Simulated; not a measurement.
The relaxed structure here is a generated cell of InSe: the first start was made by a random draw of sites in a space group, and the end was not matched to a known phase here, so it may be hypothetical. Known forms of InSe include space group No. 194.

The end point of a relaxation of InSe. The numbers are results of r2SCAN (plane waves to 500 eV, PAW, scalar-relativistic), not measurements.

```xyz
8
Lattice="6.8466 0.0000 0.0000 -3.4233 5.9293 0.0000 0.0000 0.0000 6.4310" Properties=species:S:1:pos:R:3 pbc="T T T"
In     0.0000     3.9529     3.2155
In     3.4233     1.9764     3.2155
In     0.0000     3.9529     0.0000
In     3.4233     1.9764     0.0000
Se     4.9722     0.0000     0.0000
Se    -2.4861     4.3061     0.0000
Se     0.9372     1.6232     0.0000
Se     0.0000     0.0000     3.2155
```

Question: Determine the symmetry and give the standard cell with its independent sites.

Answer: Space group P-62m (No. 189); a = b = 6.847 Å, c = 6.431 Å, α = β = 90.00°, γ = 120.00°

| atom | site | symmetry | x | y | z |
|---|---|---|---|---|---|
| In | 2d | -6.. | 0.3333 | 0.6667 | 0.5000 |
| In | 2c | -6.. | 0.3333 | 0.6667 | 0.0000 |
| Se | 3f | m2m | 0.2738 | 0.2738 | 0.0000 |
| Se | 1b | -62m | 0.0000 | 0.0000 | 0.5000 |

Question: Give the shortest distances between elements (the closest pairs, up to four, under 3.6 Å).

Answer: In–Se 2.51 Å; In–In 3.22 Å; Se–Se 3.25 Å.

- Volume per atom = 32.63 Å³
- Band gap = zero (metallic)
- Density of states at the Fermi level = about 0.36 states/eV/atom (0.05 eV Fermi–Dirac broadening, 8×8×7 k-mesh)
- Magnetic moment = net 0.05 μB/atom, ferromagnetic

Spin state reached: ferromagnetic (net 0.05 μB/atom); other spin orders were not run from this start.

The run could not lose the symmetry of its start, so the end can be a saddle point.
